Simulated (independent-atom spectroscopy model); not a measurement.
Electron backscattering and penetration of FeB₄

Material: FeB₄, density 4.523 g/cm³ (from a cell in the Crystallography Open Database). Simulated by single-scattering Monte Carlo in a thick homogeneous target (6000 tracks per energy, so values carry statistical noise): Dirac partial-wave elastic cross sections of free atoms and continuous slowing down by the Joy-Luo formula, without straggling or secondary electrons. Tracks are followed down to 3 % of the beam energy or 100 eV, whichever is larger.

Beam tilt 70° from the normal.

```tsv
beam (keV)	backscatter coefficient	mean exit energy / beam energy	depth holding 99 % of tracks (nm)	median deposition depth (nm)	radius holding 90 % of exits (nm)
2	0.46	0.72	36	7.5	27
15	0.50	0.77	1000	250	740
25	0.49	0.77	2500	620	1800
```

Run: 0.85 s of CPU time on 1 thread of Intel(R) Xeon(R) Processor @ 2.60GHz (shared host), peak memory 0.87 GiB.
